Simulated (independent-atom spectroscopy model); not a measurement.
X-ray reflectivity of Nb / Zr / ZnO / SnO₂ / GaN

Model calculation of the specular X-ray reflectivity by Parratt recursion with Névot-Croce roughness and Henke factors; no beam divergence or background; θ is the grazing angle of incidence, not 2θ. Photon energy 8047.8 eV; layers from the top.

| layer | density (g/cm³) | thickness (nm) | roughness of its top (nm) |
| --- | --- | --- | --- |
| Nb | 8.34 | 28.7 | 0.65 |
| Zr | 6.15 | 31.4 | 0.21 |
| ZnO | 4.9 | 19 | 0.12 |
| SnO₂ | 6.26 | 1.68 | 0.23 |
| GaN | 6.15 | substrate | 0.56 |

(θ (°), log₁₀ R): (0.060, -0.01), (0.070, -0.01), (0.080, -0.01), (0.090, -0.01), (0.100, -0.01), (0.110, -0.02), (0.120, -0.02), (0.130, -0.02), (0.140, -0.02), (0.150, -0.02), (0.160, -0.02), (0.170, -0.03), (0.180, -0.03), (0.190, -0.03), (0.200, -0.03), (0.210, -0.03), (0.220, -0.04), (0.230, -0.04), (0.240, -0.04), (0.250, -0.04), (0.260, -0.05), (0.270, -0.05), (0.280, -0.06), (0.290, -0.06), (0.300, -0.06), (0.310, -0.07), (0.320, -0.08), (0.330, -0.08), (0.340, -0.09), (0.350, -0.11), (0.360, -0.12), (0.370, -0.15), (0.380, -0.19), (0.390, -0.25), (0.400, -0.37), (0.410, -0.56), (0.420, -0.78), (0.430, -0.90), (0.440, -0.82), (0.450, -0.79)

The reflectivity stays below one half from 0.4° on. Away from its ends the grid shows 1 minimum deeper than 0.02 in log₁₀ R, and log₁₀ R is -0.8 at 0.45°.
